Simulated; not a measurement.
In$_{2}$O$_{3}$:
```
In2O3
1.0
    3.39669     0.00000     0.00000
   -1.69835     2.94162     0.00000
    0.00000     0.00000     5.96477
In O
2 3
Direct
  0.66667   0.33333   0.76208
  0.33333   0.66667   0.23792
  0.66667   0.33333   0.34771
  0.33333   0.66667   0.65229
  0.00000   0.00000   0.00000
```

Tensor components refer to the Cartesian frame of this cell.

Q: Give the high-frequency dielectric tensor and the Born effective charge tensors of the independent atoms from DFPT, LDA in a plane-wave PAW code.

A: 
ε∞:
```
5.66  0.00  0.00
0.00  5.66  0.00
0.00  0.00  5.82
```
Z* of atom 1 (In), rows: field, columns: displacement, in e:
```
3.46  0.00  0.00
0.00  3.46  0.00
0.00  0.00  3.34
```
Z* of atom 3 (O), rows: field, columns: displacement, in e:
```
-2.17   0.00   0.00
 0.00  -2.17   0.00
 0.00   0.00  -2.20
```
Z* of atom 5 (O), rows: field, columns: displacement, in e:
```
-2.59   0.00   0.00
 0.00  -2.59   0.00
 0.00   0.00  -2.28
```

Space group P-3m1 (La2O3 or Ni2Al3 type). The start of the workflow was typed in or built on a structure type; neither database checked (COD, Materials Project) lists it. It is not the phase usual at ambient conditions (space group No. 206). The LDA relaxation began from a layered structure in space group No. 156 and gained an inversion centre; of distortions, only those at the zone centre were tested. The volume moved by -27 % from the start of the relaxation. The relaxed crystal is bonded in all three directions. Scalar-relativistic: spin–orbit coupling is off unless named, which matters more the heavier the elements.

Potentials: the earlier of the program's two PAW sets. The files were generated under PBE; for other functionals the program regenerates the frozen cores, and for LDA and PBEsol the local potential too.
